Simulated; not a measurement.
Relaxed-ion elastic tensor of Pt (fcc (Cu type), Fm-3m) in GPa (Voigt order), PBEsol in a plane-wave PAW code; density 21.55 g/cm³, 15.04 Å³ per atom.

```
 360   252   252   0.0   0.0   0.0
 252   360   252   0.0   0.0   0.0
 252   252   360   0.0   0.0   0.0
 0.0   0.0   0.0  88.0   0.0   0.0
 0.0   0.0   0.0   0.0  88.0   0.0
 0.0   0.0   0.0   0.0   0.0  88.0
```

**Question.** Is the crystal mechanically stable?

**Answer.** Yes: the smallest eigenvalue of C is 88.0 GPa.

**Question.** Work out the Voigt, Reuss and Hill averages.

**Answer.** K_V = 288, K_R = 288, K_H = 288; G_V = 74.5, G_R = 70.5, G_H = 72.5 GPa.

**Question.** Give Young's modulus, Poisson's ratio, Pugh's ratio and the universal anisotropy index.

**Answer.** E = 9KG/(3K + G) = 201 GPa; ν = 0.38; K/G = 3.97 (ductile by the Pugh limit of 1.75); A_U = 5G_V/G_R + K_V/K_R − 6 = 0.28.

**Question.** Estimate the sound speeds and the Debye temperature.

**Answer.** v_l = √((K + 4G/3)/ρ) = 4230 m/s, v_t = √(G/ρ) = 1830 m/s, mean 2070 m/s; Θ = (h/k)(3n/4πV)^(1/3) v_m = 250 K.

**Question.** Give the Zener ratio and Young's modulus along [100], [110] and [111].

**Answer.** A = 2C44/(C11 − C12) = 1.62; 1/E = S11 − 2(S11 − S12 − S44/2)Γ with Γ = 0, 1/4, 1/3 gives 153, 210, 240 GPa.

**Question.** Solve the Christoffel equation for the three sound speeds along [100], [110], [111].

**Answer.** Eigenvalues of C_ijkl n_j n_l equal ρv². In km/s, slowest first: [100] 2.02, 2.02, 4.09; [110] 1.59, 2.02, 4.28; [111] 1.74, 1.74, 4.34.

The PBEsol relaxation kept the symmetry of its start. No spin polarisation was allowed. As this level gives no gap, shear constants depend on the k-mesh and smearing (Fermi–Dirac, 0.1 eV here). On the denser mesh and wider smearing of the elastic run this cell carries a stress of 0.4 GPa. Spin–orbit coupling is left out wherever it is not named.

Potentials: the earlier of the program's two PAW sets. The files were generated under PBE; for other functionals the program regenerates the frozen cores, and for LDA and PBEsol the local potential too.
